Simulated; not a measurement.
ZrTa:
Space group Pm-3m (No. 221); a = b = c = 3.397 Å, α = β = γ = 90.00°

```tsv
atom	site	symmetry	x	y	z
Ta	1a	m-3m	0.0000	0.0000	0.0000
Zr	1b	m-3m	0.5000	0.5000	0.5000
```

Relaxed with PBEsol.

Problem. Decompose the optical modes at the zone centre into irreducible representations, and say which are infrared and Raman allowed.

Solution. Point group m-3m: Γ_opt = T1u. Infrared: T1u. Raman: none.

Problem. Assign frequencies (DFPT, PBEsol in a plane-wave PAW code).

Solution. T1u 172 cm⁻¹.

The start of the workflow was typed in or built on a structure type; neither database checked (COD, Materials Project) lists it. Its standing as an ambient phase is unchecked. The PBEsol relaxation kept the symmetry of its start; of distortions, only those at the zone centre were tested. The run is not spin-polarised. Its formation energy is positive at this level, so the cell may be metastable or incomplete. As this level gives no gap, phonon frequencies hold no LO–TO term and depend on the k-mesh and smearing (Fermi–Dirac, 0.1 eV here). Scalar-relativistic: spin–orbit coupling is off unless named, which matters more the heavier the elements.

Potentials: the earlier of the program's two PAW sets. The files were generated under PBE; for other functionals the program regenerates the frozen cores, and for LDA and PBEsol the local potential too.
